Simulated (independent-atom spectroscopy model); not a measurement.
Calculated for a thin film: kinematic factor at the mean atomic weight, Rutherford cross section in the laboratory frame with L'Ecuyer screening, area = atoms × cross section. Energy loss, isotope splitting and nuclear resonances are left out, resolution is ideal, and atoms about as light as the ion give no peak. Conditions: 2.3 MeV ⁴He ions, scattering angle 170°.

Q: Which composition gives this spectrum?

| energy (keV) | relative intensity |
| --- | --- |
| 1831 | 52.4 |
| 1971 | 41.5 |
| 2098 | 100.0 |

In this model the signal per atom, relative to the largest, is 0.197 for the peak at 1831, 0.415 for the peak at 1971, 1.00 for the peak at 2098.

A. Yb₂Ga₃Rh
B. Yb₂Ga₅Rh₃
C. Yb₂Ga₆Rh₃
D. Yb₃Ga₈Rh₃

A: D. Assignments: 1831 Ga, 1971 Rh, 2098 Yb. Intensity over signal per atom gives Ga 52.4/0.197 ≈ 270, Rh 41.5/0.415 ≈ 100, Yb 100.0/1.00 ≈ 100, in the ratio 8 : 3 : 3.
